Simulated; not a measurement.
MnCuAs:
```yaml
crystal:
  lattice:
    - [3.80135, 0.00000, 0.00000]
    - [0.00000, 3.80135, 0.00000]
    - [0.00000, 0.00000, 6.26503]
  atoms:
    - { symbol: Mn, position: [0.00000, 0.00000, 0.16111] }
    - { symbol: Mn, position: [0.50000, 0.50000, 0.83889] }
    - { symbol: Cu, position: [0.00000, 0.50000, 0.50000] }
    - { symbol: Cu, position: [0.50000, 0.00000, 0.50000] }
    - { symbol: As, position: [0.00000, 0.00000, 0.76264] }
    - { symbol: As, position: [0.50000, 0.50000, 0.23736] }
```
The run is spin-polarised.

This is the r²SCAN-relaxed structure.

Question: All from plane-wave PAW r²SCAN, unless another level is named. Predict the magnetic order.

Answer: antiferromagnetic.

Question: What about the Bader charges?

Answer: Mn +0.93, Cu +0.12, As -1.04 e.

Space group P4/nmm. The first step of the workflow began from a Materials Project structure, measured or hypothetical; the Crystallography Open Database copy checked does not list it. Whether it is the stable phase at ambient conditions was not checked. The r²SCAN relaxation kept the symmetry of its start, as lowered by the spin order; whether a distortion lowers the energy is not shown. Spin order of the final state: antiferromagnetic, chosen from 3 collinear starts compared on coarse meshes (ties went to the first, and starts can fall back to one state), not a proven ground state. Other orbital occupations within this spin state were not tried. For itinerant 3d metals, meta-GGAs of the SCAN family and hybrids are commonly reported to give too large moments.

Potentials: the later of the program's two PAW sets.
